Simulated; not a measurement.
## Relaxing YAl₂Ge₂

All numbers below come from an electronic-structure code, DFT r2SCAN, scalar-relativistic, plane waves, PAW. Settings: 500 eV cutoff, 12×12×6 k-mesh, Gaussian smearing of 0.10 eV, no spin polarisation.

What was changed: biaxial strain in the a-b plane, c and atoms relaxed: +3.0 %.

Command:

```bash
dft run input.yaml --threads 1 --pin off --max-ram 2560MiB --backend cpu --events-out ev --progress --plain --runs-dir out
```

Input:

```yaml
crystal:
  lattice:
    - [4.3623400371, 0.0, 0.0]
    - [-2.1811700186, 3.7778972921, 0.0]
    - [0.0, 0.0, 6.5419639992]
  atoms:
    - { symbol: "Y", position: [0.0, 0.0, 0.0] }
    - { symbol: Al, position: [0.3333333333, 0.6666666667, 0.6473439161] }
    - { symbol: Al, position: [0.6666666667, 0.3333333333, 0.3526560839] }
    - { symbol: Ge, position: [0.3333333333, 0.6666666667, 0.2601841725] }
    - { symbol: Ge, position: [0.6666666667, 0.3333333333, 0.7398158275] }
basis:
  ecutwfc: 500
kpoints:
  mp_grid: { grid: [12, 12, 6] }
hamiltonian:
  xc: r2scan
scf:
  occupations: { method: gaussian, width: 0.1 }
output:
  forces: true
  stress: true
  eigenvalues: true
relax:
  adjacent_minimum: "off"
  f_tol: 0.008
  max_steps: 40
  cell: { stress_tol: 0.015, fix: [a, b, gamma] }
```

F is the free energy. Steps run on the plane waves of an earlier cell, but the last one, and at times one on the way, on a freshly chosen basis, so a repeated geometry can differ a little in energy. The held parts of the cell keep their stress, so P needn't end at zero.

Steps:

```csv
step,F − F(1) (eV),largest force component (eV/Å),V (Å³/atom),P (GPa)
1,0.0000,0.066,21.563,-2.69
2,-0.0008,0.055,21.406,-2.24
3,-0.0015,0.004,21.471,-2.42
4,-0.0015,0.001,21.473,-2.42
5,-0.0014,0.001,21.473,-2.42
```

Relaxed structure:

```xyz
5
Lattice="4.3623 0.0000 0.0000 -2.1812 3.7779 0.0000 0.0000 0.0000 6.5145" Properties=species:S:1:pos:R:3 pbc="T T T"
Y     0.0000    0.0000    0.0000
Al    0.0000    2.5186    4.2315
Al    2.1812    1.2593    2.2830
Ge    0.0000    2.5186    1.6949
Ge    2.1812    1.2593    4.8196
```

The structure is trigonal, space group P-3m1 (No. 164). Conventional cell: a = 4.362 Å, b = 4.362 Å, c = 6.515 Å, α = 90.00°, β = 90.00°, γ = 120.00°. Y (site symmetry -3m) has 6 Ge at 3.04 Å and 6 Al at 3.40 Å as nearest neighbours. Al (site symmetry 3m) is surrounded by 4 Ge at 2.54 to 2.59 Å. Ge (site symmetry 3m) is surrounded by 4 Al at 2.54 to 2.59 Å.

The run converged. The run took 3.3 min on 1 thread of Arm Neoverse V1, with other jobs on the host, peak memory 0.77 GiB.